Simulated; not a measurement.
CoSi$_{2}$ in space group P6/mmm (No. 191; Co on 1a, Si on 2d), the unnamed program at the PBEsol level (PAW), all energies at zero smearing, with the estimated change up to a 700 eV cutoff added, with one set of potentials and settings (totals compare only within such a set). Cell of 3 atoms (1 Co, 2 Si): -6335.289 eV.

| element | reference phase | E (eV/atom) |
|---|---|---|
| Co | P6_3/mmc, 2 atoms in the cell, spin-polarised | -5093.0002 |
| Si | Fd-3m, 2 atoms in the cell | -621.4938 |

Formation energy per atom, worked out: (-6335.289 − 1×(-5093.0002) − 2×(-621.4938))/3 = 0.233 eV/atom (22 kJ per mol of atoms), at 0 K, without zero-point energy or fitted corrections.

A made-up cell: these elements were put on the sites of a structure type; neither database checked (COD, Materials Project) lists it. It is not the phase usual at ambient conditions (space group No. 225). Symmetry was held in the PBEsol relaxation. At this level the phase is dynamically unstable (imaginary phonons). The workflow began spin-polarised and lost its moments. The cell computed holds one magnetic atom, so no antiferromagnetic order was within reach. The references are the lowest solids computed at this level, not always the standard phases.

Potentials: the earlier of the program's two PAW sets. The files were generated under PBE; for other functionals the program regenerates the frozen cores, and for LDA and PBEsol the local potential too.
